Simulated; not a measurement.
# Computed properties of Ru$_{3}$W

Ru3W:
```xyz
4
Lattice="3.8173 0.0000 0.0000 0.0000 3.8173 0.0000 0.0000 0.0000 3.8173" Properties=species:S:1:pos:R:3 pbc="T T T"
Ru     0.0000     1.9086     1.9086
Ru     1.9086     1.9086     0.0000
Ru     1.9086     0.0000     1.9086
W      0.0000     0.0000     0.0000
```

Space group Pm-3m (No. 221), Cu3Au type; conventional cell a = b = c = 3.8173 Å, α = β = γ = 90.00°.

Method: plane-wave PAW PBEsol. Structure relaxed to zero pressure with the same functional. Other levels are named where they apply.

### Cell and energy

- Volume per atom = 13.91 Å³
- Density = 14.54 g/cm³
- Formation energy from the elements (no fitted shifts) = -2.5 kJ/mol of atoms

### Electronic structure

- Electronic character: metallic (no gap)
- Density of states at the Fermi level: 0.91 states/eV per atom (mean over ±0.08 eV)
- Gap with spin–orbit coupling: none (metallic)

### Mechanics

Bulk modulus (Birch–Murnaghan fit): 339 GPa
Pressure derivative B′: 4.6
Elastic constants (relaxed ions, GPa): C11 = 501, C12 = 260, C44 = 246
Mechanical stability: stable (all eigenvalues of C positive)
Hill bulk and shear moduli: 340 and 185 GPa
Young's modulus: 469 GPa
Poisson's ratio: 0.27
Debye temperature from the elastic constants: 491 K

### Phonons

Highest zone-centre frequency: 5.76 THz
Zone-centre stability: no imaginary mode at Γ

A made-up cell: these elements were put on the sites of a structure type; neither database checked (COD, Materials Project) lists it. Its standing as an ambient phase is unchecked. Symmetry was held in the PBEsol relaxation. No spin polarisation was allowed. As this level gives no gap, shear constants depend on the k-mesh and smearing (Fermi–Dirac, 0.1 eV here). As this level gives no gap, phonon frequencies hold no LO–TO term and depend on the k-mesh and smearing (Fermi–Dirac, 0.1 eV here). The references are the lowest solids computed at this level, not always the standard phases. Scalar-relativistic: spin–orbit coupling is off unless named, which matters more the heavier the elements.

Potentials: the earlier of the program's two PAW sets. The files were generated under PBE; for other functionals the program regenerates the frozen cores, and for LDA and PBEsol the local potential too.
